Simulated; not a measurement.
## Rb$_{2}$NiO$_{2}$ from a semilocal functional to hybrids

```
Rb Ni O
1.0
    -2.07476    2.07476    6.62534
     2.07476   -2.07476    6.62534
     2.07476    2.07476   -6.62534
Rb Ni O
2 1 2
Direct
  0.34461 0.34461 0.00000
  0.65539 0.65539 0.00000
  0.00000 0.00000 0.00000
  0.13037 0.13037 0.00000
  0.86963 0.86963 0.00000
```

All runs: unnamed code, plane waves and PAW, scalar-relativistic (no spin–orbit coupling), 4×4×4 k-mesh, Gaussian smearing of 0.05 eV. Semilocal reference PBE +U (Ni: 6.2 eV), ferromagnetic start: gap 2.48 eV, pressure 1.2 GPa, largest spin moment 1.39 μB. The hybrids carry no U and start from the reference's converged state.

(1) Order these functionals by the gap that they give, smallest first.
A. HSE06-type hybrid with a screening parameter of 0.4 Å⁻¹, ferromagnetic start
B. PBE0-type hybrid with an exact-exchange fraction of 0.1, ferromagnetic start
C. HSE06-type hybrid with an exact-exchange fraction of 0.2, ferromagnetic start
D. PBE0-type hybrid with an exact-exchange fraction of 0.05, ferromagnetic start

(2) What are the full results?

Results:

(1) D (1.59 eV), B (2.28 eV), C (3.14 eV), A (3.19 eV).

(2) 
```csv
functional,gap,pressure (GPa),stress xx / yy / zz (GPa),largest spin moment in an atom's sphere (μB),cutoff (eV),core-seconds
"PBE0-type hybrid with an exact-exchange fraction of 0.05, ferromagnetic start",1.59 eV,-0.4,1.0 / 1.0 / -3.3,1.24,420,180
"PBE0-type hybrid with an exact-exchange fraction of 0.1, ferromagnetic start",2.28 eV,-0.7,0.9 / 0.9 / -3.8,1.29,420,200
"HSE06-type hybrid with an exact-exchange fraction of 0.2, ferromagnetic start",3.14 eV,-1.0,0.8 / 0.8 / -4.6,1.39,420,230
"HSE06-type hybrid with a screening parameter of 0.4 Å⁻¹, ferromagnetic start",3.19 eV,-1.1,0.7 / 0.7 / -4.6,1.42,420,250
```

In the PBE0 form, going from an exact-exchange fraction of 0.05 to 0.10 opens the gap by 0.69 eV, or 1.37 eV for each tenth. On shared hosts the hybrid runs at the reference's cutoff took roughly 16 to 22 times the core time of the semilocal one on the same mesh from its converged state, with some more bands.

Caveats: at least one run has a pressure over 8 GPa or diagonal stresses over 5 GPa apart; core times come from shared hosts and scatter; gaps are read on a coarse mesh; in at least one run the atoms feel forces of over 1 eV/Å; not tested for a lower state; only parallel moments were run, and the real order may differ, which changes gaps; state of the open shells carried from another run; stress loosely converged.

Hardware used for the timed runs behind this: 4 threads of Arm Neoverse V2. The machines were shared, and the program was a development build.
